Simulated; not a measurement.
InSb (NiAs type, P6_3/mmc) at seven volumes, PBEsol in a plane-wave PAW code, shape and atoms relaxed at each. One row is withheld.

```csv
V (Å³/atom),P (GPa)
25.219,6.41
26.050,3.90
26.882,?
27.713,0.00
28.544,-1.50
29.376,-2.75
30.207,-3.80
```

Q: Fit the shown pressures and predict the withheld one.

A: P = (3/2)B₀(x^(7/2) − x^(5/2))[1 + (3/4)(B′ − 4)(x − 1)] with x = (V₀/V)^(2/3). Least squares on the six rows gives V₀ = 27.713 Å³/atom, B₀ = 54.2 GPa, B′ = 4.79. At V = 26.882, x = 1.0205 and P = 1.78 GPa. The run itself gave 1.78 GPa.

The start of the workflow was typed in or built on a structure type; neither database checked (COD, Materials Project) lists it. It is not the phase usual at ambient conditions (space group No. 216). The PBEsol relaxation kept the symmetry of its start; of distortions, only those at the zone centre were tested. Spin–orbit coupling is left out wherever it is not named.

Potentials: the earlier of the program's two PAW sets. The files were generated under PBE; for other functionals the program regenerates the frozen cores, and for LDA and PBEsol the local potential too.
